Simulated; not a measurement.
V$_{2}$O$_{5}$:
Space group C2/m (No. 12); a = 11.482 Å, b = 3.539 Å, c = 4.299 Å, α = γ = 90.00°, β = 90.25°

| atom | site | symmetry | x | y | z |
|---|---|---|---|---|---|
| V | 4i | m | 0.3518 | 0.0000 | 0.3900 |
| O | 2d | 2/m | 0.0000 | 0.5000 | 0.5000 |
| O | 4i | m | 0.1814 | 0.0000 | 0.5024 |
| O | 4i | m | 0.3539 | 0.0000 | 0.0238 |
(The calculation used a cell of 7 atoms; values per cell refer to that cell.)

Relaxed at zero pressure with the unnamed program at the r²SCAN+D4 level (PAW).

Task: The volume is raised by 9 % and shape and atoms relax at that volume. What pressure results, and how do the axes share the change?

Result: -2.2 GPa; a -0.8 %, b 0.5 %, c 9.3 %; the energy rises by 9 meV/atom.

Task: The gap sampled on the k-mesh is 1.99 eV before. And after?

Result: 2.23 eV.

Task: Give the new structure.

Result: 
Space group C2/m (No. 12); a = 11.3926 Å, b = 3.5578 Å, c = 4.6980 Å, α = γ = 90.00°, β = 90.40°

```tsv
atom	site	symmetry	x	y	z
V	4i	m	0.3516	0.0000	0.6106
O	2d	2/m	0.0000	0.5000	0.5000
O	4i	m	0.1817	0.0000	0.4923
O	4i	m	0.1442	0.5000	0.0552
```

The phase is kept; no other phase was compared at this pressure.

The first step of the workflow began from a Materials Project structure, measured or hypothetical; the Crystallography Open Database copy checked does not list it. COD files the formula under space group No. 31, 59, so this cell is another polymorph or a model. Whether it is the stable phase at ambient conditions was not checked. Symmetry was held in the r²SCAN+D4 relaxation; whether a distortion lowers the energy is not shown. The run is not spin-polarised. No Hubbard U is applied.

Potentials: the later of the program's two PAW sets.
